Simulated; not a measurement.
TiSiO in space group P4/nmm (No. 129; Ti on 2c, Si on 2a, O on 2c) at seven volumes, DFT-PBEsol with PAW potentials, shape and atoms relaxed at each. One row is withheld.

```json
[
 {"V (Å³/atom)": "10.448", "P (GPa)": "20.61"},
 {"V (Å³/atom)": "10.792", "P (GPa)": "12.58"},
 {"V (Å³/atom)": "11.137", "P (GPa)": "5.77"},
 {"V (Å³/atom)": "11.481", "P (GPa)": "0.00"},
 {"V (Å³/atom)": "11.826", "P (GPa)": "-4.87"},
 {"V (Å³/atom)": "12.170", "P (GPa)": "?"},
 {"V (Å³/atom)": "12.515", "P (GPa)": "-12.36"}
]
```

Question: Fit the shown pressures and predict the withheld one.

Answer: Third-order Birch–Murnaghan: P = (3/2)B₀(x^(7/2) − x^(5/2))[1 + (3/4)(B′ − 4)(x − 1)] with x = (V₀/V)^(2/3). Least squares on the six rows gives V₀ = 11.482 Å³/atom, B₀ = 175.4 GPa, B′ = 4.65. At V = 12.170, x = 0.9619 and P = -8.92 GPa. The run itself gave -8.96 GPa.

The start of the workflow was typed in or built on a structure type; neither database checked (COD, Materials Project) lists it. Its standing as an ambient phase is unchecked. Symmetry was held in the PBEsol relaxation; its stability against distortions is not shown here. The workflow began spin-polarised and lost its moments.

Potentials: the earlier of the program's two PAW sets. The files were generated under PBE; for other functionals the program regenerates the frozen cores, and for LDA and PBEsol the local potential too.
